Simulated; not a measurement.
**Fields on a plane of hypothetical GaN (CsCl type)**

```
GaN
1.0
    2.74249     0.00000     0.00000
    0.00000     2.74249     0.00000
    0.00000     0.00000     2.74249
Ga N
1 1
Direct
  0.00000   0.00000   0.00000
  0.50000   0.50000   0.50000
```

The slice is a {100} plane (indices of the conventional cell) through the point (0.000, 0.000, 0.000) (fractional), spanned by u = [100] and v = [010] in vectors of this cell: u (2.74 Å) and v (2.74 Å, at 90° to u). It covers one period; positions are fractions (u, v).

Atoms on it: Ga at (0.00, 0.00).

Method: PBE (plane waves to 420 eV, PAW, scalar-relativistic). k mesh 17×17×17. Inside the PAW spheres the values are not all-electron values, and peaks at nuclei hang on which shells count as valence. GaN was placed on the CsCl prototype; in this space group it isn't among the measured cells at hand, so it is a hypothetical phase, unless it forms under other conditions; the measured ambient cells at hand have space group No. 186 or 216. GaN was relaxed with its symmetry unable to fall.

| v \ u | 0.00 | 0.10 | 0.20 | 0.30 | 0.40 | 0.50 | 0.60 | 0.70 | 0.80 | 0.90 |
|---|---|---|---|---|---|---|---|---|---|---|
| 0.90 | x | x | 0.14 | 0.22 | 0.19 | 0.20 | 0.19 | 0.22 | 0.14 | x |
| 0.80 | 0.10 | 0.14 | 0.21 | 0.19 | 0.18 | 0.17 | 0.18 | 0.19 | 0.21 | 0.14 |
| 0.70 | 0.23 | 0.22 | 0.19 | 0.17 | 0.14 | 0.12 | 0.14 | 0.17 | 0.19 | 0.22 |
| 0.60 | 0.19 | 0.19 | 0.18 | 0.14 | 0.10 | 0.09 | 0.10 | 0.14 | 0.18 | 0.19 |
| 0.50 | 0.20 | 0.20 | 0.17 | 0.12 | 0.09 | 0.07 | 0.09 | 0.12 | 0.17 | 0.20 |
| 0.40 | 0.19 | 0.19 | 0.18 | 0.14 | 0.10 | 0.09 | 0.10 | 0.14 | 0.18 | 0.19 |
| 0.30 | 0.23 | 0.22 | 0.19 | 0.17 | 0.14 | 0.12 | 0.14 | 0.17 | 0.19 | 0.22 |
| 0.20 | 0.10 | 0.14 | 0.21 | 0.19 | 0.18 | 0.17 | 0.18 | 0.19 | 0.21 | 0.14 |
| 0.10 | x | x | 0.14 | 0.22 | 0.19 | 0.20 | 0.19 | 0.22 | 0.14 | x |
| 0.00 | x | x | 0.10 | 0.23 | 0.19 | 0.20 | 0.19 | 0.23 | 0.10 | x |

Values: electron localisation function (ELF). Points within 0.5 Å of a nucleus are blanked (x), as the pseudised field means little there.

```
|9999886644332211000000000011223344668899|
|8888775544221111000000000011112244557788|
|6666554433221100000000000000112233445566|
|4444443322111100000000000000111122334444|
|3333222211110000000000000000001111222233|
|2222111111000000000000000000000011111122|
|1111110000000000000000000000000000001111|
|0000000000000000000000000000000000000000|
|0000000000000000000000000000000000000000|
|0000000000000000000000000000000000000000|
|0000000000000000000000000000000000000000|
|0000000000000000000000000000000000000000|
|1111110000000000000000000000000000001111|
|2222111111000000000000000000000011111122|
|3333222211110000000000000000001111222233|
|4444443322111100000000000000111122334444|
|6666554433221100000000000000112233445566|
|8888775544221111000000000011112244557788|
|9999886644332211000000000011223344668899|
|9999886644332211000000000011223344668899|
```
Scale: ten equal steps from -0.79 (start of '0') to 1.72 (end of '9'), in the order '0123456789'. Values: log₁₀ of the valence density in e/Å³. The map has 20 points along u (two characters each, u = 0 at the left) and 20 along v (v = 0 in the bottom row). The scale is logarithmic, as a density can span decades between atoms and voids.
